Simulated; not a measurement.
Ag:
```
CELL_PARAMETERS angstrom
      2.90765     0.00000     0.00000
     -1.45383     2.51810     0.00000
      0.00000     0.00000     9.46323
ATOMIC_POSITIONS crystal
  Ag 0.00000 0.00000 0.00000
  Ag 0.00000 0.00000 0.50000
  Ag 0.33333 0.66667 0.25000
  Ag 0.66667 0.33333 0.75000
```

Relaxed with r²SCAN. Special points in fractions of this cell's reciprocal vectors: Γ (0.000, 0.000, 0.000); M (0.500, 0.000, 0.000); K (0.333, 0.333, 0.000); A (0.000, 0.000, 0.500); L (0.500, 0.000, 0.500); H (0.333, 0.333, 0.500).

Question: List the band energies nearest the Fermi level at these points for plane-wave PAW r²SCAN.

Answer: In eV from the Fermi level; about four levels below and three above (degenerate sets whole), none deeper than 8.9 eV; points with the same levels are listed once.

```
k                                below                  above
-  -----------------------------------  ---------------------
Γ        -3.69 -3.69 -3.29 -3.29 -0.20       3.71 11.52 11.54
M              -3.11 -3.10 -3.07 -0.06         0.91 1.07 1.65
K              -3.50 -3.43 -3.43 -3.33         3.24 3.26 3.26
A  -3.45 -3.45 -3.45 -3.45 -2.40 -2.40  6.73 6.73 15.80 15.80
L              -3.23 -3.23 -3.12 -3.12    0.34 0.34 1.50 1.50
H              -3.42 -3.42 -3.29 -3.29    3.60 3.60 3.63 3.63
```

Space group P6_3/mmc (dhcp (α-La type)). The workflow started from a Materials Project entry (that database holds measured and hypothetical structures alike); the Crystallography Open Database files this formula in space group No. 194, but the cells were not matched. It is not the phase usual at ambient conditions (space group No. 225). The cell was relaxed with r²SCAN under the symmetry of its start; whether a distortion lowers the energy is not shown. The run is not spin-polarised. The Fermi level is that of a 16×16×5 k-mesh (16.84 eV); a 24×24×7 mesh puts it at 16.95 eV, which would lower all listed levels by about 0.1 eV. Scalar-relativistic: spin–orbit coupling is off unless named, which matters more the heavier the elements.

Potentials: the earlier of the program's two PAW sets.
